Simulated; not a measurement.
LaOF:
```xyz
6
Lattice="2.0328 1.1736 6.7913 -2.0328 1.1736 6.7913 0.0000 -2.3473 6.7913" Properties=species:S:1:pos:R:3 pbc="T T T"
La     0.0000     0.0000    15.1023
La     0.0000     0.0000     5.2717
O      0.0000     0.0000    12.6997
O      0.0000     0.0000     7.6744
F      0.0000     0.0000    17.7509
F      0.0000     0.0000     2.6232
```

Relaxed with PBE. Special points in fractions of this cell's reciprocal vectors: Γ (0.000, 0.000, 0.000); T (0.500, 0.500, 0.500); H2 (0.813, 0.187, 0.500); H0 (0.500, -0.187, 0.187); L (0.500, 0.000, 0.000); S0 (0.343, -0.343, 0.000); S2 (0.657, 0.000, 0.343); F (0.500, 0.000, 0.500).

Problem. List the band energies nearest the valence-band maximum at these points for DFT-PBE with PAW potentials.

Solution. In eV from the valence-band maximum; about four levels below and three above (degenerate sets whole), none deeper than 8.9 eV; points with the same levels are listed once.

| k | below | above |
|---|---|---|
| Γ | -1.33 -1.33 -1.15 -1.15 -0.43 | 4.52 5.11 5.11 |
| T | -1.35 -1.35 -1.20 -1.20 -0.63 | 4.73 5.11 5.11 |
| H2 | -1.06 -0.97 -0.88 -0.01 | 4.25 4.85 4.98 |
| L | -1.22 -0.62 -0.48 -0.41 | 4.47 4.89 4.95 |
| S0 | -1.09 -0.93 -0.92 0.00 | 4.24 4.84 4.99 |
| F | -1.12 -0.71 -0.54 -0.41 | 4.52 4.90 4.93 |

Space group R-3m. The first step of the workflow began from a Materials Project structure, measured or hypothetical; the Crystallography Open Database files this formula in space group No. 166, but the cells were not matched. Its standing as an ambient phase is unchecked. Symmetry was held in the PBE relaxation; whether a distortion lowers the energy is not shown. Scalar-relativistic: spin–orbit coupling is off unless named, which matters more the heavier the elements.

Potentials: the later of the program's two PAW sets.
